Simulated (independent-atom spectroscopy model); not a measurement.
Peak areas are calculated for a homogeneous solid (computed cross sections, dipole angular factors, TPP-2M paths, tabulated binding energies of the elements, no chemical shifts). The TPP-2M gap parameter is set to 0, which shortens the paths if the solid is an insulator. At this photon energy non-dipole terms are ignored and TPP-2M is extrapolated. Listed are full shells bound by more than 14 eV, with kinetic energy above 150 eV and area above 1 % of the strongest (a doublet is listed only if both partners pass the cuts on binding and kinetic energy, and then whole if its stronger partner passes 1 %); Auger lines and the 2s levels of N, O and F are left out, and shallow levels are bands in real solids. Conditions: photon energy 5414.7 eV, 60° between source and analyser; density 2.66 g/cm³.

Task: Which composition gives this spectrum?

```
binding energy (eV)  relative intensity
               18.0                 1.2
               28.3                 1.2
               51.1                 2.3
              200.0                 2.7
              202.0                 1.4
              270.0                11.3
              398.7                 6.2
              403.6                 3.3
              498.0                16.0
             2822.0               100.0
             4492.0                62.2
```

In this model the signal per atom, relative to the largest, is 1.00 for the peak at 2822.0, 0.889 for the peak at 4492.0.

A. Sc₁₄Cl₁₁
B. Sc₇Cl₁₀
C. ScCl
D. ScCl₃

Result: B. Assignments: 18.0 Cl 3s, 28.3 Sc 3p, 51.1 Sc 3s, 200.0 Cl 2p3/2, 202.0 Cl 2p1/2, 270.0 Cl 2s, 398.7 Sc 2p3/2, 403.6 Sc 2p1/2, 498.0 Sc 2s, 2822.0 Cl 1s, 4492.0 Sc 1s. Intensity over signal per atom gives Cl 100.0/1.00 ≈ 100, Sc 62.2/0.889 ≈ 70, in the ratio 10 : 7.
